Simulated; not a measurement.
Input:

Input:
```yaml
crystal:
  lattice:
    - [6.852757141, 0.0, 0.0]
    - [0.0339717071, 1.9763019548, 11.5956005989]
    - [-1.7198326662, -8.8784652407, 0.0]
  atoms:
    - { symbol: Ti, position: [0.8335349705, 0.5056608211, 0.3311663527] }
    - { symbol: Ti, position: [0.1664650295, 0.4943391789, 0.6688336473] }
    - { symbol: Ti, position: [0.8199156826, 0.2345289076, 0.2763035241] }
    - { symbol: Ti, position: [0.1800843174, 0.7654710924, 0.7236964759] }
    - { symbol: Ti, position: [0.7518953622, 0.0022340191, 0.9984398173] }
    - { symbol: Ti, position: [0.2481046378, 0.9977659809, 0.0015601827] }
    - { symbol: Ti, position: [0.5, 0.5, 0.0] }
    - { symbol: Ti, position: [0.4217352405, 0.0000629394, 0.6658704297] }
    - { symbol: Ti, position: [0.5782647595, 0.9999370606, 0.3341295703] }
    - { symbol: Ti, position: [0.6700645693, 0.4985102947, 0.6777500672] }
    - { symbol: Ti, position: [0.3299354307, 0.5014897053, 0.3222499328] }
    - { symbol: Ti, position: [0.081299831, 0.0022655077, 0.3379198358] }
    - { symbol: Ti, position: [0.918700169, 0.9977344923, 0.6620801642] }
    - { symbol: Ti, position: [0.0, 0.5, 0.0] }
    - { symbol: S, position: [0.7985116272, 0.8841921527, 0.1975645447] }
    - { symbol: S, position: [0.2014883728, 0.1158078473, 0.8024354553] }
    - { symbol: S, position: [0.7721969956, 0.3745813152, 0.0858177884] }
    - { symbol: S, position: [0.2278030044, 0.6254186848, 0.9141822116] }
    - { symbol: S, position: [0.4693555514, 0.8731901393, 0.8635895661] }
    - { symbol: S, position: [0.5306444486, 0.1268098607, 0.1364104339] }
    - { symbol: S, position: [0.729223347, 0.621290942, 0.9179136329] }
    - { symbol: S, position: [0.270776653, 0.378709058, 0.0820863671] }
    - { symbol: S, position: [0.4394705678, 0.3772658218, 0.7518667943] }
    - { symbol: S, position: [0.5605294322, 0.6227341782, 0.2481332057] }
    - { symbol: S, position: [0.7001485356, 0.1198400461, 0.8034805648] }
    - { symbol: S, position: [0.2998514644, 0.8801599539, 0.1965194352] }
    - { symbol: S, position: [0.6315807901, 0.8776925777, 0.5266438716] }
    - { symbol: S, position: [0.3684192099, 0.1223074223, 0.4733561284] }
    - { symbol: S, position: [0.1326468785, 0.8711240043, 0.5208969215] }
    - { symbol: S, position: [0.8673531215, 0.1288759957, 0.4791030785] }
    - { symbol: S, position: [0.391149152, 0.6211242012, 0.5834612149] }
    - { symbol: S, position: [0.608850848, 0.3788757988, 0.4165387851] }
    - { symbol: S, position: [0.1002326056, 0.3745283783, 0.4134042771] }
    - { symbol: S, position: [0.8997673944, 0.6254716217, 0.5865957229] }
    - { symbol: S, position: [0.0629030333, 0.6231959795, 0.2486316023] }
    - { symbol: S, position: [0.9370969667, 0.3768040205, 0.7513683977] }
    - { symbol: S, position: [0.0380408298, 0.1268706761, 0.1371365092] }
    - { symbol: S, position: [0.9619591702, 0.8731293239, 0.8628634908] }
kpoints:
  mp_grid: { grid: [6, 4, 5] }
hamiltonian:
  xc: r2scan
  pseudopotentials: { kind: paw }
scf:
  occupations: { method: gaussian, width: 0.05 }
relax:
  f_tol: 0.01
  max_steps: 60
  cell: { stress_tol: 0.015 }
output: { eigenvalues: true }
```

Output (shortened):

```
Pseudopotential: Ti, paw, valence charge 12
Pseudopotential: S, paw, valence charge 6
Functional definition: r2SCAN
Crystal: 38 atoms, lattice volume = 705.499 Å³
Basis set: ecut = 500 eV, 17937 PW (Γ), exchange–correlation on 200×360×288 points (64 copies of the dense FFT grid, shifted against one another)
Bands: 194, of which v1, the nominal top of the filled ones, is band 156 counted from 1 (155 counted from 0)
Symmetry: 2 space group operations
Space group: P-1 (ITA 2), of the structure as read, at distance tolerance 8.9e-5 Å
k-points: 62 of 120
SCF 1 converged in 11 iterations: F = -56860.826379 eV  dr2 = 1.90e-8
relax step   1: F+E_penalty+E_count = -56860.82637902 eV  Δ(F+E_penalty+E_count) = +0.000e0 eV  max|allowed force component| = 7.471e-2 eV/Å  Δτ_max = 0.0000 Å  P = -0.013 GPa  Ω = 705.499 Å³  (11 SCF iters, dr2 threshold 1.00e-7 eV, accepted)
Crystal: 38 atoms, lattice volume = 705.195 Å³
Basis set: ecut = 500 eV, 17931 PW (Γ), exchange–correlation on 200×360×288 points (64 copies of the dense FFT grid, shifted against one another)
SCF 2 converged in 7 iterations: F = -56860.827828 eV  dr2 = 3.61e-8
relax step   2: F+E_penalty+E_count = -56860.82782782 eV  Δ(F+E_penalty+E_count) = -1.449e-3 eV  max|allowed force component| = 4.536e-2 eV/Å  Δτ_max = 0.0081 Å  P = -0.003 GPa  Ω = 705.195 Å³  energy of the carried Pulay correction = +8.243e-5 eV  (7 SCF …
Crystal: 38 atoms, lattice volume = 705.504 Å³
Basis set: ecut = 500 eV, 17939 PW (Γ), exchange–correlation on 200×360×288 points (64 copies of the dense FFT grid, shifted against one another)
SCF 3 converged in 7 iterations: F = -56860.828363 eV  dr2 = 1.55e-8
relax step   3: F+E_penalty+E_count = -56860.82836315 eV  Δ(F+E_penalty+E_count) = -5.353e-4 eV  max|allowed force component| = 1.039e-2 eV/Å  Δτ_max = 0.0049 Å  P = +0.002 GPa  Ω = 705.504 Å³  energy of the carried Pulay correction = -1.437e-6 eV  (7 SCF …
Crystal: 38 atoms, lattice volume = 705.396 Å³
SCF 4 converged in 7 iterations: F = -56860.828481 eV  dr2 = 6.73e-10
relax step   4: F+E_penalty+E_count = -56860.82848144 eV  Δ(F+E_penalty+E_count) = -1.183e-4 eV  max|allowed force component| = 5.179e-3 eV/Å  Δτ_max = 0.0011 Å  P = -0.002 GPa  Ω = 705.396 Å³  energy of the carried Pulay correction = +2.799e-5 eV  (7 SCF …
Crystal: 38 atoms, lattice volume = 705.396 Å³
SCF 5 converged in 6 iterations: F = -56860.828452 eV  dr2 = 3.04e-12
relax step   5: F+E_penalty+E_count = -56860.82845215 eV  Δ(F+E_penalty+E_count) = +2.929e-5 eV  max|allowed force component| = 5.184e-3 eV/Å  Δτ_max = 0.0000 Å  P = -0.002 GPa  Ω = 705.396 Å³  stress off target by 7.30e-3 GPa  SCF on the basis re-selected at …
SCF converged after 6 iterations
Stability not checked: this state was not tested for a lower state beside it, because too few of the mixer's solves of this state at the end of the SCF gave a …
Free energy (F): -56860.828452 eV
Harris-Foulkes:  -56860.828452 eV  (|F-HF|=1.46e-11)
Internal energy: -56860.805039 eV  (E = F + TS)
E sigma→0 (E₀):  -56860.816746 eV
Entropy (-TS):   -0.023413 eV (-0.616 meV/atom)
Fermi energy:    8.878994 eV
--- Per-component energies (eV) ---
  E_band       = -3105.633476
  E_kinetic    = 6386.353717
  E_local      = -20648.972956  (includes V_loc(G=0)·N_el)
  E_nonlocal   = 759.639531
  E_hartree    = 8468.283541
  E_xc         = -3522.590221
  E_vxc        = -4151.033392  (∫ρ·V_xc dr)
  E_paw        = -29408.988370  (= ΣΔE_a)
  E_vpaw       = -2620.913821  (= ΣTr[D̂ρ^β])
  E_aug_tail   = 0.001287  (compensation charges beyond the density's cutoff)
  E_vtau       = 232.725104  (kinetic-family band-sum trace: ∫τ·v_τ [+ j·A + Jᵃ·Aᵃ] dr)
  E_ewald      = -18888.348766
  E_core_change = -6.182802  (= ΣΔE_core)
  E_smearing   = -0.023413  (= −TS)
  E_closure    =  0.000000  (closes the sum)
  Σ components = -56860.828452   (vs F -56860.828452, Δ=0.00e0)
--- Forces (eV/Å), atoms counted from 1 ---
  atom   1  Ti    -0.00173168    -0.00058358     0.00122627
  atom   2  Ti     0.00173168     0.00058358    -0.00122627
  atom   3  Ti    -0.00126297    -0.00301215    -0.00076676
  atom   4  Ti     0.00126297     0.00301215     0.00076676
  atom   5  Ti     0.00087187     0.00280256    -0.00333785
  atom   6  Ti    -0.00087187    -0.00280256     0.00333785
  atom   7  Ti     0.00000000     0.00000000     0.00000000
  atom   8  Ti     0.00514532     0.00451652    -0.00023394
  atom   9  Ti    -0.00514532    -0.00451652     0.00023394
  atom  10  Ti     0.00012727     0.00122923     0.00285654
  atom  11  Ti    -0.00012727    -0.00122923    -0.00285654
  atom  12  Ti    -0.00518356    -0.00376573    -0.00181154
  atom  13  Ti     0.00518356     0.00376573     0.00181154
  atom  14  Ti     0.00000000     0.00000000     0.00000000
  atom  15  S      0.00169215    -0.00208636     0.00184868
  atom  16  S     -0.00169215     0.00208636    -0.00184868
  atom  17  S     -0.00011579     0.00000571     0.00099973
  atom  18  S      0.00011579    -0.00000571    -0.00099973
  atom  19  S      0.00089746    -0.00106227    -0.00092990
  atom  20  S     -0.00089746     0.00106227     0.00092990
  atom  21  S     -0.00000896     0.00098754    -0.00216966
  atom  22  S      0.00000896    -0.00098754     0.00216966
  atom  23  S      0.00075296     0.00107877     0.00132846
  atom  24  S     -0.00075296    -0.00107877    -0.00132846
  atom  25  S     -0.00286643    -0.00088170     0.00033497
  atom  26  S      0.00286643     0.00088170    -0.00033497
  atom  27  S     -0.00297579     0.00001693     0.00114441
  atom  28  S      0.00297579    -0.00001693    -0.00114441
  atom  29  S     -0.00156801    -0.00059454     0.00094164
  atom  30  S      0.00156801     0.00059454    -0.00094164
  atom  31  S      0.00040581    -0.00105229    -0.00144980
  atom  32  S     -0.00040581     0.00105229     0.00144980
  atom  33  S      0.00064395     0.00075774     0.00111100
  atom  34  S     -0.00064395    -0.00075774    -0.00111100
  atom  35  S      0.00153188    -0.00066277    -0.00122683
  atom  36  S     -0.00153188     0.00066277     0.00122683
  atom  37  S      0.00219238     0.00065183     0.00162986
  atom  38  S     -0.00219238    -0.00065183    -0.00162986
  max |Σ_I F_I| component: 0.00e0 eV/Å
--- Stress (GPa, compression-positive) ---
        0.003086       0.000160      -0.000235
        0.000160      -0.001711      -0.001239
       -0.000235      -0.001239      -0.007018
  P = ⅓ Tr σ = -0.0019 GPa (-0.019 kbar)
--- Band table (eV; the first three rows and the last of 62) ---
  k-point 0: bands = ["-51.4994", "-51.4975", "-51.4941", "-51.4903", "-51.4582", "-51.4582", "-51.4330", "-51.4304", "-51.4149", "-51.4083", "-51.4010", "-51.3953", "-51.3262", "-51.3223", "-26.7711", "-26.7589", "-26.7483", "-26.7434", "-26.7296", …
  k-point 1: bands = ["-51.4993", "-51.4976", "-51.4940", "-51.4903", "-51.4582", "-51.4582", "-51.4329", "-51.4306", "-51.4148", "-51.4083", "-51.4010", "-51.3953", "-51.3262", "-51.3222", "-26.7711", "-26.7583", "-26.7508", "-26.7455", "-26.7395", …
  k-point 2: bands = ["-51.4992", "-51.4977", "-51.4940", "-51.4904", "-51.4582", "-51.4582", "-51.4326", "-51.4309", "-51.4148", "-51.4083", "-51.4010", "-51.3953", "-51.3262", "-51.3222", "-26.7711", "-26.7599", "-26.7507", "-26.7486", "-26.7465", …
  k-point 61: bands = ["-51.4990", "-51.4976", "-51.4939", "-51.4904", "-51.4583", "-51.4582", "-51.4330", "-51.4308", "-51.4137", "-51.4095", "-51.3986", "-51.3977", "-51.3264", "-51.3222", "-26.7619", "-26.7363", "-26.7349", "-26.7307", "-26.7223", …
--- Relaxed structure (4 steps of the walk, 4 accepted, 1 SCFs on fresh bases) ---
  F+E_penalty+E_count = -56860.82845215 eV   max|allowed force component| = 5.184e-3 eV/Å   (the final SCF, on the basis selected at the relaxed cell)
  cell:  # Å, volume = 705.3957 Å³
    - [6.85434708251363, 0.0002945868935905241, 0.001032075039454956]
    - [0.03581092821456047, 1.9792993308218254, 11.593659744956922]
    - [-1.7206133611432939, -8.877102183043023, -0.0027978320805037045]
  atoms:
    - { symbol: Ti, position: [0.833364591068718, 0.505834497230452, 0.3310068137631665] }
    - { symbol: Ti, position: [0.16663540893128223, 0.4941655027695479, 0.6689931862368336] }
    - { symbol: Ti, position: [0.8196361490002289, 0.2335054897245318, 0.27525395014940873] }
    - { symbol: Ti, position: [0.18036385099977126, 0.7664945102754683, 0.7247460498505914] }
    - { symbol: Ti, position: [0.7521604683456844, 0.002504368174424187, 0.9989231868913295] }
    - { symbol: Ti, position: [0.2478395316543157, 0.9974956318255757, 0.0010768131086705268] }
    - { symbol: Ti, position: [0.5, 0.4999999999999999, -2.7755575615628914e-17] }
    - { symbol: Ti, position: [0.42209885481858705, 0.00015992948047914096, 0.6660646624637079] }
    - { symbol: Ti, position: [0.577901145181413, 0.9998400705195208, 0.3339353375362924] }
    - { symbol: Ti, position: [0.6701602158922455, 0.49878616077625715, 0.6780359774101797] }
    - { symbol: Ti, position: [0.3298397841077545, 0.5012138392237427, 0.3219640225898204] }
    - { symbol: Ti, position: [0.08092556735418477, 0.0020545954261672814, 0.3376258526277559] }
    - { symbol: Ti, position: [0.9190744326458151, 0.9979454045738326, 0.6623741473722444] }
    - { symbol: Ti, position: [3.469446951953614e-18, 0.5, 0.0] }
    - { symbol: S, position: [0.7984437864842361, 0.8840576552588784, 0.19750186549406754] }
    - { symbol: S, position: [0.20155621351576392, 0.11594234474112161, 0.8024981345059328] }
    - { symbol: S, position: [0.7723301415273237, 0.37451452999133245, 0.08599144318470318] }
    - { symbol: S, position: [0.22766985847267637, 0.6254854700086674, 0.9140085568152972] }
    - { symbol: S, position: [0.4699092167329556, 0.8732463967498072, 0.8633376118838263] }
    - { symbol: S, position: [0.5300907832670444, 0.12675360325019275, 0.1366623881161739] }
    - { symbol: S, position: [0.7290872134123156, 0.6214752831557256, 0.9177481297084338] }
    - { symbol: S, position: [0.27091278658768436, 0.3785247168442743, 0.08225187029156651] }
    - { symbol: S, position: [0.4395867191493486, 0.377194248422681, 0.7519742493365479] }
    - { symbol: S, position: [0.5604132808506515, 0.6228057515773189, 0.2480257506634522] }
    - { symbol: S, position: [0.7001055173575568, 0.12001917850158797, 0.8036126280540002] }
    - { symbol: S, position: [0.2998944826424432, 0.8799808214984118, 0.19638737194599973] }
    - { symbol: S, position: [0.631621836161538, 0.8777635710391402, 0.5267257383028683] }
    - { symbol: S, position: [0.36837816383846206, 0.12223642896085983, 0.473274261697132] }
    - { symbol: S, position: [0.1326999917391564, 0.8712493024180371, 0.5211765345445596] }
    - { symbol: S, position: [0.8673000082608436, 0.1287506975819627, 0.4788234654554405] }
    - { symbol: S, position: [0.39090446959743164, 0.62092451800424, 0.5834789042488566] }
    - { symbol: S, position: [0.6090955304025685, 0.3790754819957599, 0.4165210957511435] }
    - { symbol: S, position: [0.10006168034376693, 0.3746414112966965, 0.413419827584505] }
    - { symbol: S, position: [0.899938319656233, 0.6253585887033035, 0.5865801724154951] }
    - { symbol: S, position: [0.06285155882110029, 0.6232671495384372, 0.2485193088740267] }
    - { symbol: S, position: [0.9371484411788998, 0.37673285046156274, 0.7514806911259735] }
    - { symbol: S, position: [0.03867233053769212, 0.12688502621261635, 0.1374323735758586] }
    - { symbol: S, position: [0.9613276694623077, 0.8731149737873833, 0.8625676264241414] }
```

Cost: very roughly 50 core-minutes on shared cores.

The first step of the workflow began from a Materials Project structure, measured or hypothetical; the Crystallography Open Database copy checked does not list it. Whether it is the stable phase at ambient conditions was not checked. Symmetry was held in the r²SCAN relaxation; whether a distortion lowers the energy is not shown. No spin polarisation was allowed.

Potentials: the later of the program's two PAW sets.

The program is a plane-wave DFT code.
